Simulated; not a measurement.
Phonons of a relaxed structure of SnTe by density-functional perturbation theory (low response-accuracy setting, no LO–TO term) at Γ and zone-boundary points with q components 0 or ½ of the primitive reciprocal vectors. The numbers are results of PBE (plane waves to 420 eV, PAW, scalar-relativistic), not measurements. Γ-centred k-mesh 14×14×14, Fermi–Dirac smearing 0.05 eV. The values are rounded to 5 cm⁻¹; in metals and narrow-gap cells they move by 10 % and more with mesh and smearing.

```xyz
2
Lattice="0.0000 3.2046 3.2046 3.2046 0.0000 3.2046 3.2046 3.2046 0.0000" Properties=species:S:1:pos:R:3 pbc="T T T"
Sn     0.0000     0.0000     0.0000
Te     3.2046     3.2046     3.2046
```

Space group Fm-3m (No. 225), rock salt type.

Task: Are there soft modes? Where, and how strong?

Result: Weak imaginary modes at Γ (30i cm⁻¹); in these polar modes Sn and Te move against each other. The wavenumber of so soft a mode depends on k-mesh and smearing.

Task: Give the phonon wavenumbers.

Result: 
| q | wavenumbers (cm⁻¹; i marks imaginary) |
|---|---|
| Γ | 30i (×3), 0 (×3) |
| L (½, 0, 0) | 70 (×2), 95 (×2), 100, 115 |
| X (½, ½, 0) | 25 (×2), 35, 60 (×2), 65 |

Task: The atoms are displaced along the most unstable mode at Γ (one member of a degenerate set) (largest move 0.15 Å) and cell and atoms are relaxed. What results?

Result: The pattern moves Sn by 1.00, Te by 0.93 (largest amplitude of each element, relative to the largest of all) and lowers the symmetry to I4mm (No. 107) in a cell of 2 atoms. On relaxation it ends in I4mm (No. 107), which differs from the parent in cell or symmetry but not in energy within the accuracy of the k-meshes; volume +0.5 %; gap 0.05 → 0.34 eV (no spin-orbit coupling). The atoms stay displaced against each other. The tetragonal symmetry follows from the chosen direction, a cube axis; a shift along the body diagonal, as in the known rhombohedral low-temperature phase of SnTe, was not followed here.

Space group I4mm (No. 107); a = b = 4.5340 Å, c = 6.4381 Å, α = β = γ = 90.00°

| atom | site | symmetry | x | y | z |
|---|---|---|---|---|---|
| Sn | 2a | 4mm | 0.0000 | 0.0000 | 0.9888 |
| Te | 2a | 4mm | 0.0000 | 0.0000 | 0.5096 |
(The calculation used a cell of 2 atoms; values per cell refer to that cell.)

No spin polarisation in the result.
